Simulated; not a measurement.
Ti₃CuC₂ in space group P6_3/mmc (No. 194; Ti on 4f, Ti on 2a, Cu on 2b, C on 4f), PBE in a plane-wave PAW code, all energies at zero smearing, with the estimated change up to a 700 eV cutoff added, with one set of potentials and settings (totals compare only within such a set). Cell of 12 atoms (6 Ti, 2 Cu, 4 C): -29259.198 eV.

| element | reference phase | E (eV/atom) |
|---|---|---|
| Ti | P6/mmm, 3 atoms in the cell | -2499.6763 |
| Cu | Fm-3m, 1 atoms in the cell | -6625.1847 |
| C | P6_3/mmc, 4 atoms in the cell | -250.9463 |

Formation energy per atom, worked out: (-29259.198 − 6×(-2499.6763) − 2×(-6625.1847) − 4×(-250.9463))/12 = -0.582 eV/atom (-56 kJ per mol of atoms), at 0 K, without zero-point energy or fitted corrections.

The start of the workflow was typed in or built on a structure type; neither database checked (COD, Materials Project) lists it. Its standing as an ambient phase is unchecked. Symmetry was held in the PBE relaxation; its stability against distortions is not shown here. No spin polarisation was allowed. The references are the lowest solids computed at this level, not always the standard phases.

Potentials: the earlier of the program's two PAW sets.
